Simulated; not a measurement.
Formation energies at 0 K from LDA in a plane-wave PAW code, against the elements in the same set-up, with no fitted corrections:

```csv
phase,ΔH_f (eV/atom)
"Hf2N, anti-rutile",-1.467
"Hf3N4, I-43d (Hf on 12a, N on 16c)",-1.908
```

Question: Is HfN, anti-NiAs type (hcp Hf, N in the octahedral holes) stable against these phases and the elements? Estimate its formation energy too.

Answer: Its ΔH_f is -2.045 eV/atom. The lowest competing mixture is 0.70 Hf3N4 + 0.30 Hf2N (fractions of atoms) at -1.776 eV/atom, so it lies 270 meV/atom below it and is stable within this set, which leaves out rocksalt HfN, the usual phase at this composition. The full set behind this holds at least three quarters of the ordered compounds of these elements in the selection from the Crystallography Open Database that was checked; others could change the result.

Not the usual ambient phases: HfN, anti-NiAs type; Hf3N4, I-43d (a high-pressure phase). Standing as an ambient phase not checked: Hf2N, anti-rutile. All cells were relaxed under the symmetry of their starts (and spin orders); stability against distortions was not tested throughout. Rows with no word on spin ran without spin polarisation. Scalar-relativistic: spin–orbit coupling is off unless named, which matters more the heavier the elements.

Potentials: the later of the program's two PAW sets.

Formation energies count from the lowest solids of the elements computed at the same level, not from gases.
